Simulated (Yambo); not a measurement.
Yambo run on a free-standing WSe2 monolayer (symmetry P-6m2, slab cell 16.3 Å high). The wavefunctions come from this Quantum ESPRESSO step (PBE, PseudoDojo stringent norm-conserving files, scalar-relativistic):

```
&CONTROL
  calculation = 'nscf'
  pseudo_dir = './pseudo'
  outdir = './out'
/
&SYSTEM
  ibrav = 0
  nat = 3
  ntyp = 2
  ecutwfc = 104.0
  ecutrho = 416.0
  occupations = 'fixed'
  force_symmorphic = .true.
  nbnd = 162
  assume_isolated = '2D'
/
&ELECTRONS
  conv_thr = 3.0000000000000004e-09
  diago_full_acc = .true.
  diago_thr_init = 1e-08
/
ATOMIC_SPECIES
Se 78.9710 Se.upf
W 183.8400 W.upf
CELL_PARAMETERS angstrom
  3.271269164656   0.000000000000   0.000000000000
 -1.635634582328   2.833002199208   0.000000000000
  0.000000000000   0.000000000000  16.300000000000
ATOMIC_POSITIONS crystal
Se   0.000000000000   0.000000000000  -0.102634171500
Se   0.000000000000   0.000000000000   0.102634171500
W   0.333333333333   0.666666666667   0.000000000000
K_POINTS automatic
6 6 1 0 0 0
```

Yambo input:

```
rim_cut
gw0
dyson
el_el_corr
HF_and_locXC
ppa
em1d
rim_w
RandQpts= 1000000
RandGvec= 2 Ry
CUTGeo= "slab z"
EXXRLvcs= 104 Ry
VXCRLvcs= 416 Ry
Chimod= "HARTREE"
% BndsRnXp
 20 | 161 |
%
NGsBlkXp= 8 Ry
% LongDrXp
 1.0 | 1.0 | 0.0 |
%
RandGvecW= 1000 mRy
PPAPntXp= 27.2114 eV
% GbndRnge
 1 | 161 |
%
GTermKind= "BG"
DysSolver= "n"
ExtendOut
% QPkrange
 1 | 1 | 31 | 32 |
 4 | 4 | 31 | 32 |
 5 | 5 | 31 | 32 |
 7 | 7 | 31 | 32 |
%
```

k points by index: 1 = Γ, 4 = M, 5 = (0.167, 0.167), 7 = K.

Table of the .qp output:

```
#    K-point    Band    Eo [eV]    E [eV]    E-Eo [eV]    Vxc [eV]    Vnlxc [eV]    Sc|Eo [eV]    Sc|E [eV]    dSc/dw|Eo [eV]    Re(Z)    Im(Z)
#
    1    31    -0.420148    -0.601177    -0.181029    -14.59553    -15.41630    0.579754    0.639742    -9.007380    0.751293    -0.003096
    1    32    3.048341    3.777010    0.728668    -16.00164    -11.54038    -3.491938    -3.732588    -8.982798    0.751803    -0.003196
    4    31    -0.870569    -1.232430    -0.361861    -15.04730    -17.05220    1.525918    1.643041    -8.801103    0.755597    -0.003117
    4    32    2.525763    3.361886    0.836124    -17.40306    -12.16272    -4.111221    -4.404215    -9.531620    0.740574    -0.003066
    5    31    -0.808598    -0.927227    -0.118629    -15.58538    -16.66286    0.918645    0.958859    -9.208690    0.747141    -0.003005
    5    32    1.690180    2.285233    0.595053    -14.52078    -10.51316    -3.219446    -3.412570    -8.826885    0.755056    -0.003198
    7    31    0.000000    -0.097869    -0.097869    -15.25983    -15.59094    0.200562    0.233241    -9.071165    0.749973    -0.003018
    7    32    1.694230    2.405342    0.711112    -16.30528    -11.96895    -3.382541    -3.625211    -9.282216    0.745635    -0.003096
```
(The two width columns are left out.) Convergence of these settings isn't established.

Spin-orbit coupling is not included.

Geometry relaxed with PBEsol.
